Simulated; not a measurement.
CmP, relaxed from a wurtzite start to space group P6_3/mmc (read at 0.02 Å)

Computed with an electronic-structure code (plane waves, PAW, 420 eV cutoff): PBEsol, scalar-relativistic, collinear spin, 8×8×6 k-mesh, Gaussian smearing of 0.05 eV. The datasets are the program's generated set soft_2.

```xyz
4
Lattice="4.8780 0.0000 0.0000 -2.4390 4.2245 0.0000 0.0000 0.0000 5.6944" Properties=species:S:1:pos:R:3 pbc="T T T"
Cm    2.4390    1.4082    0.3565
Cm    0.0000    2.8163    3.2037
P     2.4390    1.4082    3.2037
P     0.0000    2.8163    0.3565
```

This is a trial structure: such lanthanide and actinide compounds mostly take the rock-salt structure.

Magnetic state: ferromagnetic, site spin moments Cm 6.64; P -0.07 μB.

At this volume the pressure is -2.6 GPa, so the search was stopped short, and this level's equilibrium lies at a smaller volume.

Path: Γ–M–K–Γ–A–L–H–A | L–M | H–K, with Γ = (0.000, 0.000, 0.000), M = (0.500, 0.000, 0.000), K = (0.333, 0.333, 0.000), A = (0.000, 0.000, 0.500), L = (0.500, 0.000, 0.500), H = (0.333, 0.333, 0.500) in reciprocal vectors of the calculation's cell.

Is it a metal or an insulator, and if it has a gap, where are the band edges on this path?

A metal: bands cross the Fermi level.

Bands as a text map, energy in eV from the Fermi level (dashes), each leg drawn with the same width, + spin up, o spin down, # both:
```
  3.71 |oo +++####o  +  #o+ oo    oo  o+              #+o      oo##  +     
  3.43 |  +#o#ooo +#####++#+  ++++  ##+ o      ++++++   +#  #    oo+ o++o##
  3.14 |++#o++    ++    ++ #+++  o+o   ++o   ++      #++     #++#   + oo+  
  2.86 |##o  o+++++     +o  ##  ooo+ ++  +#++         + + ++####+++        
  2.57 | o +  ++++++++++ ++ o ooo + +   +  ooo      o    +ooo     +  #o  ++
  2.29 |oo  ++ooo         ++ooo    +     +    ooo  o +      +oooo#o o +##  
  2.00 |  ##  ooooooooooo  #o  o ++              oo          +  #oooo    oo
  1.71 | ++oo#     oo  o #o +  +#         +++       +     ++++++     oo    
  1.43 |##oooo#ooooooooooooo###ooooo   oooooo###ooooooo   oo###ooooo###oooo
  1.14 |#oooooo##ooooooo#oooo###oooooooooooooooo####ooooooooooo#####ooo#ooo
  0.86 |###oooooo##oooooooo####ooooooooooooooooooooooooooooooooooooo##oo#oo
  0.57 |o# ++   ooo+++++oo+ #oo                                 +     +##++
  0.29 |  +  ++++  o###o + +                                     ++      ##
  0.00 |---+---+++++---++------+----------------------------------+--------
 -0.29 |    + +    +++ ++ +                                      +         
 -0.57 |     +        +  +      +                              ++        ++
 -0.86 |oooo+ +  oooooo#+ #oooo                               ++        #oo
 -1.14 |ooo#ooo#########oo ooo o +                          +##o###   ##+##
 -1.43 | ++##########  ####++ o o +      ############     #############oo  
 -1.71 |####++       ##++  #####+      o###############   ##### +  ##oooo##
 -2.00 |###oo       +++++++#####o#######              ####     +     ++++++
 -2.29 |  o#+#######o    #oo    +##+++                  ++   +++###  ++    
 -2.57 |++++##++++########++++++++##+++++++++++++++++++++++++++#++++++++###
 -2.86 |++++++####+++++++++++++++++####+++++++++++++++++##++++#####++++#+++
 -3.14 |+++++++++       ++++++++++++   o              oo     oo +++   o    
 -3.43 |     +++++++++++++        +++++ ooo         oo +++ ooo+++++ oo  +++
 -3.71 |                               ++  ooooooooo  +   oo ++    o  ++   
 -4.00 |                                 +++++++++++++    +++      +++     
        Γ      M      K      Γ      A      L      H      AL       MH      K
```

Formal charges Cm³⁺, P³⁻ leave Cm³⁺ with an open 5f⁷ shell. The run still finds no gap: within 0.1 eV of the Fermi level the projected states are 52 % Cm 6d, 39 % P 3p.

Without a U the 5f levels of Cm lie too near the Fermi level, so their share of the states there, and what hangs on it, is overstated. Scalar-relativistic only: spin–orbit splittings of the heavy atoms' levels are missing. The run wasn't fully tested for a lower electronic state. Site moments are of spin, integrated over atomic spheres. Only parallel moments were tried, so the real magnetic order may be another.

Timing: the run behind this (4 atoms in its input, 2 SCF iterations) took 48 s (wall time) on 4 threads (processor not recorded). The program was a development build.
